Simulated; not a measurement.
According to PBE in a plane-wave PAW code, Mg₂Ga₅ in the tetragonal phase (I4/mmm; Mg on 8h, Ga on 16n, Ga on 4e) relaxes to a = 8.707 Å, c = 7.158 Å. Its formation energy from the elements is -122 meV/atom, with no fitted shifts.

Electronic character: metallic (no gap).

The first step of the workflow began from a Materials Project structure, measured or hypothetical; the Crystallography Open Database copy checked does not list it. Whether it is the stable phase at ambient conditions was not checked. The cell was relaxed with PBE under the symmetry of its start; whether a distortion lowers the energy is not shown. Axis ratios of metals converge slowly with the k-mesh, so a and c are less sure than the volume. The references are the lowest solids computed at this level, not always the standard phases. Scalar-relativistic: spin–orbit coupling is off unless named, which matters more the heavier the elements.

Potentials: the later of the program's two PAW sets.
